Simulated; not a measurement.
Input:

FeCo:
```xyz
2
Lattice="2.8003 0.0000 0.0000 0.0000 2.8003 0.0000 0.0000 0.0000 2.8003" Properties=species:S:1:pos:R:3 pbc="T T T"
Fe     0.0000     0.0000     0.0000
Co     1.4001     1.4001     1.4001
```
The run started spin-polarised and ended ferromagnetic.

This is the PBEsol-relaxed structure.

Q: All from DFT-PBEsol with PAW potentials, unless another level is named. Estimate the Poisson's ratio.

A: 0.30.

Q: Give the elastic constants (relaxed ions, GPa).

A: C11 = 293, C12 = 181, C44 = 148.

Space group Pm-3m (CsCl type). The cell was relaxed with PBEsol under the symmetry of its start. Spin order of the final state: ferromagnetic, chosen from 5 collinear starts compared on coarse meshes (ties went to the first, and starts can fall back to one state), not a proven ground state. Textbook magnetic order: ferromagnetic. As this level gives no gap, shear constants depend on the k-mesh and smearing (Fermi–Dirac, 0.1 eV here).

Potentials: the earlier of the program's two PAW sets. The files were generated under PBE; for other functionals the program regenerates the frozen cores, and for LDA and PBEsol the local potential too.
